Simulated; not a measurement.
**HfSi with Ti: from mixing energies to a miscibility estimate**

Level of theory: DFT PBEsol, scalar-relativistic, plane waves, PAW. (420 eV cutoff, 6×6×6 k-mesh, Gaussian smearing of 0.10 eV, no spin polarisation)

The relaxed crystal:

```
CELL_PARAMETERS angstrom
0.00000 3.75606 -5.20200
0.00000 3.75606 5.20200
6.82654 0.00000 0.00000
ATOMIC_POSITIONS crystal
Hf 0.06194 0.18806 0.17552
Hf 0.56194 0.68806 0.17552
Hf 0.06194 0.68806 0.32448
Hf 0.56194 0.18806 0.32448
Hf 0.93806 0.31194 0.67552
Hf 0.43806 0.81194 0.67552
Hf 0.93806 0.81194 0.82448
Hf 0.43806 0.31194 0.82448
Si 0.80479 0.44521 0.04310
Si 0.30479 0.94521 0.04310
Si 0.30479 0.44521 0.45690
Si 0.80479 0.94521 0.45690
Si 0.69521 0.55479 0.54310
Si 0.19521 0.05479 0.54310
Si 0.19521 0.55479 0.95690
Si 0.69521 0.05479 0.95690
```

Ti takes some of the 8 Hf sites (atoms counted from 1 above); cell and atoms relax within the symmetry of each ordered start. Mixing energies are taken at zero smearing, per mixed site, over the two end members in this structure (Pnma (62); 16.67 and 14.50 Å³/atom), which needn't be the usual structure of either.

Spin-orbit coupling is left out, which matters for the bands and energies of heavy elements.


```csv
x(Ti),sites with Ti,ΔH (meV/site)
0.500,1 3 4 5,35.4
0.750,1 2 3 5 6 8,46.4
```

**Question.** Read these as a regular solution, ΔH = Ω x(1 − x). What Ω does each fraction give, and does one Ω describe them?

**Answer.**
```json
{"x(Ti)": "0.500", "x(1 − x)": "0.2500", "Ω (meV)": "142", "ideal entropy (k_B/site)": "0.693"}
{"x(Ti)": "0.750", "x(1 − x)": "0.1875", "Ω (meV)": "247", "ideal entropy (k_B/site)": "0.562"}
```

A least-squares fit gives Ω = 180 meV. The values spread by 106 meV, so the parabola is a rough summary: ordered cells differ in their arrangement as well as their fraction, and the curve can be lopsided.

**Question.** What does that say about mixing at finite temperature?

**Answer.** Ω > 0 means a miscibility gap at low temperature. With ideal entropy the free energy Ωx(1 − x) + k_BT[x ln x + (1 − x) ln(1 − x)] loses its double well at T_c = Ω/2k_B = 1040 K. At 1000 K the spinodal, x(1 − x) = k_BT/2Ω, lies at x = 0.40 and 0.60. The end members differ by 4.5 % in mean lattice spacing, so strain energy is a likely large part of Ω. The estimate takes small ordered cells for a random alloy and leaves out vibrations, short-range order, melting and other structures, so it gives a scale, not a phase diagram.

Cost: 4 runs of about 93 core-minutes in all, on Arm Neoverse N1 (shared hosts).